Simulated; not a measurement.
Rb$_{3}$InF$_{6}$ in space group Fm-3m (No. 225; Rb on 8c, Rb on 4b, In on 4a, F on 24e) at seven volumes, DFT-r²SCAN with PAW potentials, atoms relaxed in a fixed cubic cell at each. One row is withheld.

| V (Å³/atom) | P (GPa) | gap on the k-mesh (eV) |
|---|---|---|
| 18.650 | 4.38 | 6.19 |
| 19.265 | 2.63 | 6.13 |
| 19.880 | ? | ? |
| 20.495 | 0.00 | 6.01 |
| 21.109 | -0.96 | 5.95 |
| 21.724 | -1.75 | 5.89 |
| 22.339 | -2.39 | 5.83 |

### Question
Fit the shown pressures and predict the withheld one.

### Answer
P = (3/2)B₀(x^(7/2) − x^(5/2))[1 + (3/4)(B′ − 4)(x − 1)] with x = (V₀/V)^(2/3). Least squares on the six rows gives V₀ = 20.497 Å³/atom, B₀ = 35.5 GPa, B′ = 5.68. At V = 19.880, x = 1.0206 and P = 1.18 GPa. The run itself gave 1.18 GPa.

### Question
Do the same for the gap.

### Answer
A parabola in y = ln(V/V₀) gives E_g = 6.01 + (-2.0)y + (-1)y² eV; at y = -0.0306 that is 6.07 eV. The run gave 6.07 eV.

The first step of the workflow began from a Materials Project structure, measured or hypothetical; the Crystallography Open Database copy checked does not list it. Whether it is the stable phase at ambient conditions was not checked. Symmetry was held in the r²SCAN relaxation; its stability against distortions is not shown here. Scalar-relativistic: spin–orbit coupling is off unless named, which matters more the heavier the elements.

Potentials: the later of the program's two PAW sets.
